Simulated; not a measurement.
# Si$_{2}$MoN$_{4}$: computed property card

Si$_{2}$MoN$_{4}$:
```
Si2MoN4
1.0
    2.88713     0.00000     0.00000
   -1.44356     2.50033     0.00000
    0.00000     0.00000    20.83197
Mo N Si
2 8 4
Cartesian
  0.00000   1.66688   5.20799
  1.44356   0.83344  15.62398
  1.44356   0.83344   6.45076
  0.00000   1.66688  16.86675
  0.00000   1.66688  14.38121
  1.44356   0.83344   3.96523
  0.00000   0.00000   8.67803
  0.00000   0.00000  19.09401
  0.00000   0.00000  12.15395
  0.00000   0.00000   1.73796
  1.44356   0.83344   8.18346
  0.00000   1.66688  18.59945
  0.00000   1.66688  12.64851
  1.44356   0.83344   2.23252
```

Space group P6_3/mmc (No. 194); conventional cell a = b = 2.8871 Å, c = 20.8320 Å, α = β = 90.00°, γ = 120.00°.

Method: r²SCAN+D4 in a plane-wave PAW code. The cell and atoms are relaxed at this level. Other levels are named where they apply.

Cell and energy:

```json
{
  "volume_per_atom": "10.74 Å³",
  "density": "4.60 g/cm³",
  "Formation energy from the elements (no fitted shifts)": "-1.13 eV/atom"
}
```

Electronic structure:

```json
{
 "band_gap": "1.84 eV (indirect)",
 "valence_band_maximum": "at Γ",
 "conduction_band_minimum": "on the H–K line, 6 % of the way from H (4 equivalent valleys)",
 "smallest_direct_gap_on_the_standard_path": "2.23 eV",
 "hole_effective_mass": "1.1, 1.1, 1.4 mₑ (principal values)",
 "Hole effective mass with spin–orbit coupling": "1.1, 1.1, 1.4 mₑ (principal values)",
 "HSE06 gap on the r²SCAN+D4 cell": "2.32 eV",
 "Gap with spin–orbit coupling": "1.84 eV"
}
```

Magnetism:

```json
{
  "magnetic_order": "non-magnetic (starting moments vanished)"
}
```

Charges:

```json
{
  "bader_charges": "Mo +1.78, N -2.38 to -1.70, Si +3.19 e"
}
```

The start of the workflow was typed in or built on a structure type; neither database checked (COD, Materials Project) lists it. Whether it is the stable phase at ambient conditions was not checked. Symmetry was held in the r²SCAN+D4 relaxation; whether a distortion lowers the energy is not shown. The workflow began spin-polarised and lost its moments. The references are the lowest solids computed at this level, not always the standard phases (solids in place of the gases). Scalar-relativistic: spin–orbit coupling is off unless named, which matters more the heavier the elements.

Potentials: the later of the program's two PAW sets.
